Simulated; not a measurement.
Given:

AuI:
```cif
data_Au4I4
_chemical_formula_sum 'Au4 I4'
_space_group_name_H-M_alt 'P42/ncm :1'
_space_group_IT_number 138
_space_group_name_Hall 'P 4n 2ab -1n'
_cell_length_a 4.38226
_cell_length_b 4.38226
_cell_length_c 14.40915
_cell_angle_alpha 90.000
_cell_angle_beta 90.000
_cell_angle_gamma 90.000
loop_
_space_group_symop_operation_xyz
  'x, y, z'
  '-y+1/2, x+1/2, z+1/2'
  '-x, -y, z'
  'y+1/2, -x+1/2, z+1/2'
  'x+1/2, -y+1/2, -z'
  '-y, -x, -z+1/2'
  '-x+1/2, y+1/2, -z'
  'y, x, -z+1/2'
  '-x+1/2, -y+1/2, -z+1/2'
  'y, -x, -z'
  'x+1/2, y+1/2, -z+1/2'
  '-y, x, -z'
  '-x, y, z+1/2'
  'y+1/2, x+1/2, z'
  'x, -y, z+1/2'
  '-y+1/2, -x+1/2, z'
loop_
_atom_site_label
_atom_site_type_symbol
_atom_site_symmetry_multiplicity
_atom_site_Wyckoff_symbol
_atom_site_fract_x
_atom_site_fract_y
_atom_site_fract_z
_atom_site_occupancy
Au1 Au 4 c 0.25000 0.25000 0.25000 1
I1 I 4 e 0.00000 0.50000 0.10316 1
```

This is the r²SCAN-relaxed structure.

Q: All from plane-wave PAW r²SCAN, unless another level is named. Predict the formation energy from the elements (no fitted shifts).

A: -0.088 eV/atom.

Q: And the smallest direct gap on the standard path?

A: 2.23 eV.

Q: Next, the conduction-band minimum?

A: on the Γ–X line, 92 % of the way from Γ (4 equivalent valleys).

Q: Predict the valence-band maximum.

A: at Γ.

Space group P4_2/ncm. The first step of the workflow began from a Materials Project structure, measured or hypothetical; the Crystallography Open Database files this formula in space group No. 138, but the cells were not matched. Whether it is the stable phase at ambient conditions was not checked. The r²SCAN relaxation kept the symmetry of its start; whether a distortion lowers the energy is not shown. A crystal of weakly bound layers computed without a dispersion correction: the cell and the soft elastic constants depend strongly on that. The references are the lowest solids computed at this level, not always the standard phases. Spin–orbit coupling is left out wherever it is not named.

Potentials: the later of the program's two PAW sets.
